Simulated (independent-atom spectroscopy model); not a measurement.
Calculated for a thin film: kinematic factor at the mean atomic weight, Rutherford cross section in the laboratory frame with L'Ecuyer screening, area = atoms × cross section. Energy loss, isotope splitting and nuclear resonances are left out, resolution is ideal, and atoms about as light as the ion give no peak. Conditions: 1.5 MeV ⁴He ions, scattering angle 170°.

Task: Which composition gives this spectrum?

```
energy (keV)  relative intensity
         544                 5.9
         998                 4.6
        1282               100.0
```

In this model the signal per atom, relative to the largest, is 0.0295 for the peak at 544, 0.184 for the peak at 998, 1.00 for the peak at 1282.

A. KRuO₄
B. K₂Ru₃O₆
C. KRu₄O₈
D. K₂RuO₄

Result: C. Assignments: 544 O, 998 K, 1282 Ru. Intensity over signal per atom gives O 5.9/0.0295 ≈ 200, K 4.6/0.184 ≈ 25, Ru 100.0/1.00 ≈ 100, in the ratio 8 : 1 : 4.
